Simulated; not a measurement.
With plane-wave PAW PBE+D3(BJ), Yb in the fcc (Cu type) structure (Fm-3m) relaxes to a = 5.090 Å. Yb has 12 nearest neighbours from 3.60 Å (cuboctahedral).

Electronic character: metallic (no gap). The magnetic state found is non-magnetic (starting moments vanished).

Its a lies far below the measured 5.49 Å. Another valence state isn't the cause: the 4f shell stays full (about 13.8 electrons, with its bands just below the Fermi level), so Yb is divalent here, as in the real metal.

The cell was relaxed with PBE+D3(BJ) under the symmetry of its start. The workflow began spin-polarised and lost its moments. The volume lies over 15 % below that of the usual cell of this phase, a miss of PBE+D3(BJ) for this metal. The 4f shell is in the valence. No Hubbard U is applied. The pairwise dispersion correction was not fitted to metals. Spin–orbit coupling is left out wherever it is not named.

Potentials: the later of the program's two PAW sets.
